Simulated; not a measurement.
# Phonon dispersion of YZn$_{5}$

Method: DFT PBE, scalar-relativistic, plane waves, PAW. Settings: 420 eV plane-wave cutoff, Γ-centred 6×6×8 mesh, Gaussian smearing of 0.10 eV. No spin polarisation. Phonons by linear response, acoustic sum rule imposed.

The cell, relaxed at this level:
```
Y Zn
1.0
     5.31696    0.00000    0.00000
    -2.65848    4.60462    0.00000
     0.00000    0.00000    4.20167
Y Zn
1 5
Direct
  0.00000 0.00000 0.00000
  0.00000 0.50000 0.50000
  0.33333 0.66667 0.00000
  0.66667 0.33333 0.00000
  0.50000 0.00000 0.50000
  0.50000 0.50000 0.50000
```

The cell has the CaCu5 type, in a space group that the part of the Crystallography Open Database at hand lists for this formula; it was reached from a generator's guess. In a metal, frequencies and elastic constants depend on the k mesh and the smearing, soft modes and shear constants most. Some empty bands missed the eigensolver's threshold. The q mesh is coarse, so values between its points are rough.

Force constants from linear response on a 2×2×2 q mesh.

Path: Γ–M–K–Γ–A–L–H–A | L–M | H–K. Only the points of the 2×2×2 mesh were computed; the rest is interpolation, which is rough on so few points. On the mesh no mode is imaginary. Distance along the path (Å⁻¹), then the branches (cm⁻¹, negative for imaginary):
```
0.000  0 0 0 60 95 95 99 133 133 140 140 153 153 163 178 178 227 233
0.171  18 23 38 60 91 94 97 128 128 132 140 155 156 171 177 177 224 232
0.341  32 45 62 72 81 91 92 118 119 119 142 157 159 174 174 184 217 228
0.512  38 61 63 77 86 91 96 107 107 116 143 154 158 172 174 197 208 222
0.682  39 55 75 79 86 93 96 98 102 125 144 148 156 171 175 203 204 218
0.781  41 56 76 79 84 89 93 101 102 126 144 149 155 173 174 203 203 218
0.879  45 59 79 79 81 81 93 98 104 128 144 152 154 171 177 200 205 217
0.978  51 60 76 78 79 83 93 93 103 130 145 152 157 167 183 195 208 214
1.076  57 57 75 75 79 88 88 93 102 132 145 151 162 162 189 189 211 211
1.273  50 59 71 74 82 85 95 100 108 122 144 153 158 169 178 202 202 219
1.470  40 51 58 78 83 89 90 114 115 118 142 158 159 173 174 189 214 226
1.667  21 27 43 60 90 93 96 126 127 130 140 156 156 173 176 177 224 231
1.864  0 0 0 60 95 95 99 133 133 140 140 153 153 163 178 178 227 233
2.051  26 26 45 60 94 94 96 117 117 153 153 155 155 158 177 177 229 233
2.238  50 50 59 75 94 94 100 101 101 149 153 153 171 171 172 172 216 244
2.425  58 67 67 69 89 89 93 93 135 142 154 154 165 165 181 181 197 254
2.612  58 64 74 74 85 85 92 92 139 158 158 159 159 162 176 185 185 258
2.782  58 68 74 75 76 76 100 101 138 153 153 155 156 165 182 187 188 255
2.953  55 58 72 76 79 82 108 110 136 143 145 148 148 170 190 193 194 249
3.123  42 52 79 81 84 92 108 117 131 134 140 141 141 177 190 199 204 241
3.294  34 50 82 87 87 97 103 120 127 131 137 138 139 182 188 201 210 237
3.392  39 51 81 86 86 99 101 120 128 131 137 137 139 182 188 200 211 236
3.491  50 54 76 84 86 95 104 119 128 132 135 136 137 185 189 199 214 233
3.589  58 64 70 82 86 87 107 120 130 133 134 134 135 188 191 196 219 229
3.688  64 64 78 78 78 86 109 120 132 132 133 134 134 190 190 194 224 224
3.885  56 62 70 73 84 100 102 118 133 133 134 138 138 182 194 195 211 236
4.082  55 61 67 76 78 88 109 112 136 139 142 146 146 172 193 194 197 247
4.279  57 69 73 74 75 77 102 102 138 151 152 154 154 165 184 188 189 255
4.476  58 64 74 74 85 85 92 92 139 158 158 159 159 162 176 185 185 258
4.569  34 50 82 86 87 97 101 118 124 134 138 139 140 180 187 200 211 236
4.756  35 52 80 85 86 91 96 110 116 139 146 146 146 172 182 194 215 232
4.943  37 54 80 81 86 87 96 103 106 141 142 152 152 167 183 184 218 223
5.130  39 55 76 79 86 92 97 98 100 129 143 149 156 170 176 196 211 218
5.223  64 64 78 78 78 86 109 120 132 132 133 134 134 190 190 194 224 224
5.410  64 64 73 73 81 86 108 115 122 122 137 146 146 187 187 190 224 224
5.597  63 63 67 67 83 88 109 110 111 111 144 159 159 178 180 180 221 221
5.784  58 58 71 71 80 92 97 97 104 119 149 160 163 163 183 183 216 216
5.971  57 57 75 75 79 88 88 93 102 132 145 151 162 162 189 189 211 211
```

The PBE phonon run behind this took 7.6 min of wall time on 3 threads of Intel Xeon Platinum 8259CL (Skylake/Cascade Lake), with a peak memory of 1.5 GiB. The command was `dft run input.yaml --threads 3 --pin off --max-ram 7680MiB --backend cpu --events-out ev --progress --plain --runs-dir out`. The host was shared, and the program was a development build.
